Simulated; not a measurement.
**AlB2-type AcOs2**

The computed numbers are results of PBEsol, scalar-relativistic (no spin polarisation) in a plane-wave PAW code at 600 eV, 8×8×8 k-mesh, Gaussian smearing of 0.05 eV; PAW files: the program's generated set soft_2.

```
Ac Os
1.0
     4.21031    0.00000    0.00000
    -2.10516    3.64624    0.00000
     0.00000    0.00000    4.71589
Ac Os
1 2
Direct
  0.00000 0.00000 0.00000
  0.33333 0.66667 0.50000
  0.66667 0.33333 0.50000
```

The cell came from substitution into a structure type; no database entry of this phase was matched, which doesn't show that none exists.

Cell and atoms are those of this level's equilibrium.

The cell has space group P6/mmm (read at 0.01 Å). In it the stress is 0.05, 0.05, -0.02, 0.00, 0.00, 0.00 GPa and the largest force component 0.000 eV/Å. Each change below starts from this cell, without further relaxation. Stress is in GPa, positive in compression, in the order xx, yy, zz, yz, xz, xy; energies are counted from the cell above and are free energies with the smearing's entropy, which match forces and stress in a metal.

Question: What happens when atom 3 (Os) is moved by 0.05 Å along z?

Answer: The energy changes by 2.0 meV per cell, and the force on it along the shift is -0.088 eV/Å (−F/u = 1.75 eV/Å²). Stress: -0.12, -0.12, 0.16, 0.00, 0.00, 0.00.
```
atom  Fx (eV/Å)     Fy      Fz
 Ac1      0.000  0.000   0.136
 Os2      0.000  0.000  -0.048
 Os3      0.000  0.000  -0.088
```
In a harmonic crystal the energy would rise by −½F·u = ½ × 1.75 × 0.05² eV = 2.2 meV, close to the run's value; the rest is anharmonic or numerical.

Question: A single strain component, atoms carried along, gave the stress -3.16, -5.67, -1.37, 0.00, 0.00, 0.00. Which component, and about how large?

Answer: An engineering strain of 2 % in yy; the energy changes by 26.1 meV per cell.

Spin–orbit coupling, which matters for such heavy elements, is left out.

Time and hardware: 3 timed runs behind this (PBEsol single point; inputs of 3 atoms) needed 13 to 28 s of wall time each, on 4 threads (processor not recorded). The program was a development build.
